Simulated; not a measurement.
NaZnSb:
Space group P4/nmm, origin choice 1 (No. 129); a = 4.471 Å, b = 4.471 Å, c = 7.500 Å, α = 90.00°, β = 90.00°, γ = 90.00°

```
atom  site  symmetry       x       y       z
----  ----  --------  ------  ------  ------
Na      2c       4mm  0.0000  0.5000  0.3426
Zn      2a      -4m2  0.0000  0.0000  0.0000
Sb      2c       4mm  0.5000  0.0000  0.2232
```

Relaxed at zero pressure with the unnamed program at the PBE level (PAW).

Problem. The volume is raised by 6 % and shape and atoms relax at that volume. What pressure results, and how do the axes share the change?

Solution. -1.5 GPa; a 1.7 %, b 1.7 %, c 2.5 %; the energy rises by 7 meV/atom.

Problem. Give the new structure.

Solution. 
Space group P4/nmm, origin choice 1 (No. 129); a = 4.546 Å, b = 4.546 Å, c = 7.690 Å, α = 90.00°, β = 90.00°, γ = 90.00°

| atom | site | symmetry | x | y | z |
|---|---|---|---|---|---|
| Na | 2c | 4mm | 0.0000 | 0.5000 | 0.3415 |
| Zn | 2a | -4m2 | 0.0000 | 0.0000 | 0.0000 |
| Sb | 2c | 4mm | 0.5000 | 0.0000 | 0.2170 |

The phase is kept; no other phase was compared at this pressure.

The first step of the workflow began from a Materials Project structure, measured or hypothetical; the Crystallography Open Database files this formula in space group No. 129, but the cells were not matched. Its standing as an ambient phase is unchecked. The cell was relaxed with PBE under the symmetry of its start; of distortions, only those at the zone centre were tested. Spin–orbit coupling is left out wherever it is not named.

Potentials: the later of the program's two PAW sets.
